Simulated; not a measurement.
Sb:
```
Sb
1.0
    3.09821     0.00000     0.00000
   -1.54910     2.68313     0.00000
    0.00000     0.00000    26.00000
Sb
1
Direct
  0.00000   0.00000   0.50000
```
The layer is periodic in x and y and isolated along z.

Relaxed with r²SCAN+D4. Special points in fractions of this cell's reciprocal vectors: Γ (0.000, 0.000, 0.000); M (0.500, 0.000, 0.000); K (0.333, 0.333, 0.000).

### Question
List the band energies nearest the Fermi level at these points for DFT-r²SCAN+D4 with PAW potentials.

### Answer
In eV from the Fermi level; all levels below down to 8.9 eV (degenerate sets whole), and above only the lowest one at Γ and M and none at K; … stands for higher levels left out, so at K it doesn't mean that the levels above are far away; points with the same levels are listed once.

```json
[
 {"k": "Γ", "below": "-3.40", "above": "3.53 …"},
 {"k": "M", "below": "-7.87 -5.47", "above": "0.53 …"},
 {"k": "K", "below": "-6.84 -3.39 -3.39", "above": "…"}
]
```

Space group P6/mmm (flat triangular-type). The layer was typed in or built on a layer type; whether it exists free-standing was not checked. It is flat by the symmetry kept. Symmetry was held in the r²SCAN+D4 relaxation; its stability against distortions is not shown here. Spin–orbit coupling is left out wherever it is not named.

Potentials: the later of the program's two PAW sets.
